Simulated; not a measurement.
O started on a Ti site next to Ti started in the widest void in rutile TiO2, 73 atoms, charge +1

The calculation used an electronic-structure code, DFT, PBEsol, PAW, plane waves.

Command:

```sh
dft run in.yaml --threads 4 --pin off --max-ram 42750MiB --runs-dir r --events-out ev --progress --plain --backend cuda --devices 0, --max-vram 37GiB
```

The input less its lattice and atoms (starting moments on atoms near the defect: 1 μB in all):

```yaml
crystal:
  symmetry: { detect: false }
kpoints:
  mp_grid: { grid: [1, 1, 1], shift: [0.25, 0.25, 0.25] }
hamiltonian:
  xc: pbesol
total_charge: 1
magnetization:
  spin_polarized: true
scf:
  occupations: { method: fermi_dirac, width: 0.01 }
relax:
  f_tol: 0.03
  max_steps: 80
  escape_saddle: false
  adjacent_minimum: "off"
output:
  forces: true
  eigenvalues: true
  populations: true
  charged_corrections: { epsilon: 100 }
```

Start:

```
Ti O
1.0
     9.18283    0.00000    0.00000
     0.00000    9.18283    0.00000
     0.00000    0.00000    8.81661
Ti O
24 49
Direct
  0.99675 0.00069 0.99591
  0.00182 0.00400 0.32922
  0.99718 0.99872 0.66673
  0.00157 0.50098 0.00086
  0.00443 0.50281 0.32846
  0.00149 0.50115 0.66774
  0.49786 0.99896 0.99957
  0.50204 0.00289 0.33197
  0.49910 0.00173 0.66936
  0.50389 0.49983 0.99649
  0.50220 0.49820 0.66473
  0.25017 0.25389 0.17005
  0.24642 0.25035 0.49920
  0.24933 0.25076 0.83191
  0.24921 0.75351 0.16911
  0.24824 0.74928 0.50024
  0.25069 0.74761 0.83251
  0.75320 0.24818 0.16832
  0.74740 0.25209 0.50037
  0.74832 0.25139 0.83736
  0.74976 0.74990 0.16748
  0.75137 0.74879 0.50311
  0.75013 0.74849 0.83551
  0.50096 0.24858 0.24824
  0.49866 0.49943 0.33196
  0.15133 0.15090 0.00041
  0.15372 0.15477 0.33504
  0.15159 0.14827 0.67063
  0.15007 0.64836 0.99915
  0.15334 0.65593 0.33101
  0.15456 0.65158 0.66156
  0.65150 0.15173 0.99749
  0.65014 0.15039 0.33186
  0.65284 0.15437 0.66770
  0.65050 0.65646 0.99821
  0.65714 0.65394 0.33112
  0.64971 0.65163 0.66432
  0.34801 0.34815 0.99719
  0.34407 0.34730 0.33184
  0.35154 0.35065 0.66470
  0.34705 0.84980 0.00227
  0.34739 0.84546 0.33158
  0.34780 0.84526 0.66512
  0.84764 0.34563 0.00286
  0.84718 0.34654 0.33616
  0.84406 0.34739 0.66421
  0.84752 0.84672 0.99579
  0.84656 0.84486 0.33164
  0.84566 0.84761 0.66536
  0.10058 0.40255 0.16661
  0.10187 0.39869 0.49896
  0.09705 0.40521 0.83416
  0.09770 0.90157 0.16390
  0.09878 0.90175 0.50149
  0.09806 0.90230 0.83490
  0.60046 0.40812 0.16705
  0.59996 0.40394 0.50179
  0.59952 0.39990 0.83354
  0.59901 0.90182 0.16513
  0.59807 0.90431 0.49981
  0.59932 0.90523 0.83543
  0.40604 0.09691 0.17023
  0.40373 0.09750 0.49876
  0.39721 0.09723 0.83323
  0.40069 0.59567 0.17158
  0.40248 0.59624 0.50360
  0.40588 0.59940 0.82797
  0.90502 0.09459 0.16624
  0.90026 0.10212 0.49819
  0.90355 0.09828 0.82863
  0.90197 0.59975 0.17015
  0.90160 0.59788 0.50136
  0.89903 0.60067 0.83444
```

Steps:

```
 step  energy less the first (eV)  largest force component (eV/Å)
start                       0.000                           7.893
    1                      -5.050                           5.119
    2                      -7.883                           0.873
    3                      -8.626                           0.982
    4                      -9.054                           0.492
    5                      -9.193                           1.093
    6                      -9.326                           0.503
    7                      -9.343                           0.288
    8                      -9.356                           0.193
    9                      -9.364                           0.188
   10                      -9.366                           0.096
   11                      -9.369                           0.020
   12                      -9.369                           0.020
```

End:

```
Ti O
1.0
     9.18283    0.00000    0.00000
     0.00000    9.18283    0.00000
     0.00000    0.00000    8.81661
Ti O
24 49
Cartesian
  9.1418 9.1105 8.7549
  0.0198 9.0011 2.9266
  9.1467 9.1090 5.9127
  0.0397 4.6663 8.7729
  0.0469 4.5884 2.9206
  0.0103 4.6959 5.8954
  4.6076 0.0853 8.7996
  4.6273 9.0000 2.9143
  4.5761 0.1139 5.8340
  4.5802 4.5644 0.0180
  4.5726 4.5614 5.8443
  2.1213 2.1846 1.4110
  2.0904 2.2107 4.4398
  2.3250 2.3846 7.3351
  2.2889 6.8689 1.4415
  2.2921 6.8663 4.4111
  2.4157 6.9420 7.3358
  7.1301 2.2605 1.3937
  7.1287 2.2593 4.4648
  6.8252 2.3205 7.3357
  6.8869 6.8055 1.4523
  6.8668 6.8149 4.3923
  6.7969 6.9339 7.3293
  4.7102 2.8346 2.9305
  4.4382 4.9624 2.9269
  1.4013 1.3336 8.7642
  1.3693 1.2949 2.9275
  1.4047 1.3315 5.9054
  1.3973 6.0126 8.7755
  1.4366 5.9610 2.9281
  1.3930 6.0186 5.8922
  6.0735 1.3449 8.8026
  6.0289 1.4145 2.9290
  6.0735 1.3445 5.8701
  6.0083 5.9304 8.8046
  6.0691 6.0254 2.9232
  6.0108 5.9294 5.8685
  3.1401 3.1833 0.0113
  2.9469 3.1790 2.9285
  3.1386 3.1878 5.8416
  3.1607 7.8905 8.8002
  3.1878 7.7946 2.9245
  3.1627 7.8944 5.8720
  7.8192 3.1991 8.7734
  7.8078 3.2036 2.9286
  7.8127 3.2069 5.8986
  7.7576 7.7749 8.7882
  7.7687 7.7904 2.9289
  7.7549 7.7767 5.8829
  0.8566 3.6561 1.4438
  0.8507 3.6602 4.4165
  0.8984 3.7107 7.3310
  0.8784 8.2373 1.4384
  0.8811 8.2401 4.4157
  0.8714 8.2359 7.3363
  5.4815 3.4702 1.3735
  5.4815 3.4752 4.4816
  5.4691 3.6382 7.3366
  5.4698 8.2717 1.4255
  5.4633 8.2762 4.4260
  5.4550 8.2916 7.3381
  3.8085 1.0644 1.5547
  3.8129 1.0707 4.3055
  3.7508 0.9725 7.3365
  3.6305 5.5915 1.2151
  3.6411 5.6029 4.6406
  3.7002 5.4785 7.3366
  8.3281 0.8620 1.4655
  8.3308 0.8643 4.3904
  8.3112 0.8810 7.3348
  8.3129 5.4986 1.4678
  8.3099 5.5035 4.3834
  8.2877 5.5005 7.3425
```

The calculation finished and met its thresholds.

Time: 32 s of wall time on one NVIDIA H100 with 4 processor threads, on a host shared with other runs; peak host memory 1.3 GiB.

Question: How much energy did the relaxation gain, and which atom moved most?

Answer: 9.37 eV in 12 steps, from a start with small random displacements (neighbours that lie too close to an added atom are first pushed off); atom 24 (Ti) moved 0.93 Å, the median atom 0.08 Å (drift of the whole cell removed).

The moment started at 1 μB and ended at 3.0 μB; no other spin state is shown. The one k point has no symmetry partners, which can distort the end along one axis.
